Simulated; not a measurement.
ZrSe₂ (CdI2 type)

```xyz
3
Lattice="3.7885 0.0000 0.0000 -1.8943 3.2810 0.0000 0.0000 0.0000 6.1821" Properties=species:S:1:pos:R:3 pbc="T T T"
Zr     0.0000     0.0000     0.0000
Se     0.0000     2.1873     1.5685
Se     1.8943     1.0937     4.6136
```

The slice is a (0001) plane (indices of the conventional cell) through the point (0.000, 0.000, 0.000) (fractional), spanned by u = [110] and v = [1 -1 0] in vectors of this cell: u (3.79 Å) and v (6.56 Å, at 90° to u). It covers one period; positions are fractions (u, v).

Calculation: r2SCAN+rVV10 (plane waves to 500 eV, PAW, scalar-relativistic). k mesh 10×10×6. Inside the PAW spheres the values are not all-electron values, and peaks at nuclei hang on which shells count as valence. ZrSe2 is run without spin polarisation. ZrSe2 was relaxed with its symmetry unable to fall.

**Question.** Predict the map of the density of the highest valence band (whole band, smooth part) on the slice.

**Answer.** 
```
|5897444444444798|
|9986455666554689|
|7754456787654457|
|5443467898764344|
|4433457898754334|
|6544456888654445|
|7654445676544456|
|8865444565444568|
|9875433444334578|
|9876434454434678|
|8765445777544567|
|6655468999864556|
|4444479858974444|
|4333479505974333|
|4444479858974444|
|6655468999864556|
|8765445777544567|
|9876434454434678|
|9875433444334578|
|8865444565444568|
|7654445676544456|
|6544456888654445|
|4433457898754334|
|5443467898764344|
|7754456787654457|
|9986455666554689|
|5897444444444798|
|0597433343334795|
```
Scale: ten equal steps from 0.001 (start of '0') to 0.023 (end of '9'), in the order '0123456789'. Values: density of the highest valence band (whole band, smooth part) in e/Å³. The map has 16 points along u (one character each, u = 0 at the left) and 28 along v (v = 0 in the bottom row).
